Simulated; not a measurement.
MoSi2-type AcAu₂

Level of theory: DFT, PBE, scalar-relativistic, no spin polarisation; plane waves to 600 eV with PAW datasets, Γ-centred 12×12×12 mesh, 0.05 eV Gaussian smearing. The datasets are the program's generated set soft_2.

```xyz
3
Lattice="-2.0361 2.0361 4.8045 2.0361 -2.0361 4.8045 2.0361 2.0361 -4.8045" Properties=species:S:1:pos:R:3 pbc="T T T"
Ac    0.0000    0.0000    0.0000
Au    0.0000    0.0000    3.2322
Au    0.0000    0.0000    6.3768
```

The start was a prototype's sites filled with these elements, not a measured cell.

The geometry was relaxed with PBE and stays fixed; the gap of the first row includes a band path, the others are on their meshes. A negative pressure means that the level wants a smaller cell.

```
level    k-mesh  gap (eV)  P (GPa)  f electrons (Löwdin)  rough cost (core-min)
  PBE  12×12×12     metal      0.0                  0.53                      –
```

Problem. One more run on this cell gave a gap of zero (metallic), a pressure of -0.9 GPa. Which level was it?
A. r²SCAN (12×12×12)
B. LDA (12×12×12)
C. PBEsol (12×12×12)

Solution. A.

Problem. One more run on this cell gave a gap of zero (metallic), a pressure of -4.2 GPa. Which level was it?
A. r²SCAN (12×12×12)
B. LDA (12×12×12)
C. PBEsol (12×12×12)

Solution. C.

The levels offered and not asked for:
| level | k-mesh | gap (eV) | P (GPa) | f electrons (Löwdin) | rough cost (core-min) |
| --- | --- | --- | --- | --- | --- |
| LDA | 12×12×12 | metal | -6.3 | 0.53 | 2 |

**Why the levels differ.**

To first order a pressure P at this geometry moves the equilibrium volume by ΔV/V ≈ P/B0, with B0 = 58 GPa from PBE's equation of state: r²SCAN −0.92/57.6 = −1.6 %, about 26.1 Å³/atom; PBEsol −4.15/57.6 = −7.2 %, about 24.6 Å³/atom; LDA −6.28/57.6 = −10.9 %, about 23.7 Å³/atom (from 26.56). These are estimates, not relaxations, and those over 6 % overshoot where the cell shrinks, since it stiffens.

The pressures rise from LDA over PBEsol to PBE. The gradient terms favour an uneven density and so weaken the binding; PBEsol's are smaller than PBE's, and LDA has none.

No row holds spin–orbit coupling, which matters for elements this heavy.

Pressures are a third of the stress tensor's trace; costs are rough, on shared cores.
